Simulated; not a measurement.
Values for one crystal, relaxed and computed with PBEsol in a plane-wave PAW code; other levels are named.

```yaml
volume_per_atom: 15.21 Å³
electronic_character: metallic (no gap)
Pressure derivative B′: 4.5
Gap with spin–orbit coupling: none (metallic)
zone_centre_stability: unstable, softest mode 52i cm⁻¹
Formation energy from the elements (no fitted shifts): 0.41 eV/atom
Density of states at the Fermi level: 1.7 states/eV per atom (mean over ±0.08 eV)
```

Which compound is it?
A. CoW, Cmcm (W on 4c, Co on 4c)
B. AlNi, CsCl type
C. ZrMo, CsCl type
D. IrW, CsCl type

D, IrW, CsCl type

Space group Pm-3m (CsCl type). The start of the workflow was typed in or built on a structure type; neither database checked (COD, Materials Project) lists it. COD files the formula under space group No. 51, so this cell is another polymorph or a model. Its standing as an ambient phase is unchecked. Symmetry was held in the PBEsol relaxation. The run is not spin-polarised. Its formation energy is positive at this level, so the cell may be metastable or incomplete. As this level gives no gap, phonon frequencies hold no LO–TO term and depend on the k-mesh and smearing (Fermi–Dirac, 0.1 eV here). The references are the lowest solids computed at this level, not always the standard phases. Scalar-relativistic: spin–orbit coupling is off unless named, which matters more the heavier the elements.

Potentials: the earlier of the program's two PAW sets. The files were generated under PBE; for other functionals the program regenerates the frozen cores, and for LDA and PBEsol the local potential too.
